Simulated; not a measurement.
A starting guess for SiGeC$_{2}$:

```
CELL_PARAMETERS angstrom
      3.29800     0.00000     0.00000
      0.00000     3.29800     0.00000
      0.00000     0.00000     4.64510
ATOMIC_POSITIONS crystal
  Ge 0.50000 0.50000 0.50000
  Si 0.00000 0.00000 0.00000
  C  0.50000 0.00000 0.73826
  C  0.00000 0.50000 0.26174
```

**Question.** What pressure and largest force component does plane-wave PAW r²SCAN find here?

**Answer.** -19.1 GPa and 2.45 eV/Å.

**Question.** Cell and atoms are relaxed under the start's symmetry. What changes?

**Answer.** The volume shrinks by 12.2 % and the energy changes by -184 meV/atom; space group P-4m2. Structure at the end of this first relaxation, on a coarse k-mesh:
```
CELL_PARAMETERS angstrom
      3.15617     0.00000     0.00000
      0.00000     3.15617     0.00000
      0.00000     0.00000     4.45551
ATOMIC_POSITIONS crystal
  Ge 0.50000 0.50000 0.50000
  Si 0.00000 0.00000 0.00000
  C  0.50000 0.00000 0.76374
  C  0.00000 0.50000 0.23626
```

The start of the workflow was typed in or built on a structure type; neither database checked (COD, Materials Project) lists it. Its standing as an ambient phase is unchecked. Symmetry was held in the r²SCAN relaxation; whether a distortion lowers the energy is not shown.

Potentials: the later of the program's two PAW sets.
